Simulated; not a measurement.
SiMo2N:
```
CELL_PARAMETERS angstrom
      2.95804     0.00000     0.00000
     -1.47902     2.56174     0.00000
      0.00000     0.00000    12.87697
ATOMIC_POSITIONS crystal
  Si 0.33333 0.66667 0.75000
  Si 0.66667 0.33333 0.25000
  Mo 0.33333 0.66667 0.09845
  Mo 0.66667 0.33333 0.59845
  Mo 0.66667 0.33333 0.90155
  Mo 0.33333 0.66667 0.40155
  N  0.00000 0.00000 0.00000
  N  0.00000 0.00000 0.50000
```

Relaxed with PBEsol. Special points in fractions of this cell's reciprocal vectors: Γ (0.000, 0.000, 0.000); M (0.500, 0.000, 0.000); K (0.333, 0.333, 0.000); A (0.000, 0.000, 0.500); L (0.500, 0.000, 0.500); H (0.333, 0.333, 0.500).

Problem. List the band energies nearest the Fermi level at these points for PBEsol in a plane-wave PAW code.

Solution. In eV from the Fermi level; about four levels below and three above (degenerate sets whole), none deeper than 8.9 eV; points with the same levels are listed once.

| k | below | above |
|---|---|---|
| Γ | -0.57 -0.57 -0.26 -0.26 -0.09 | 0.06 0.06 0.21 |
| M | -3.16 -1.13 -0.84 -0.80 | 0.01 0.21 0.70 |
| K | -2.73 -2.06 -0.62 -0.62 | 0.40 0.40 0.76 0.76 |
| A | -0.43 -0.43 -0.43 -0.43 | 0.06 0.06 0.16 0.16 0.16 0.16 |
| L | -1.00 -1.00 -0.47 -0.47 | 0.45 0.45 1.39 1.39 |
| H | -2.42 -2.42 -0.64 -0.64 | 0.52 0.52 0.62 0.62 |

Space group P6_3/mmc. The start of the workflow was typed in or built on a structure type; neither database checked (COD, Materials Project) lists it. Its standing as an ambient phase is unchecked. The cell was relaxed with PBEsol under the symmetry of its start; whether a distortion lowers the energy is not shown. The workflow began spin-polarised and lost its moments. Scalar-relativistic: spin–orbit coupling is off unless named, which matters more the heavier the elements.

Potentials: the earlier of the program's two PAW sets. The files were generated under PBE; for other functionals the program regenerates the frozen cores, and for LDA and PBEsol the local potential too.
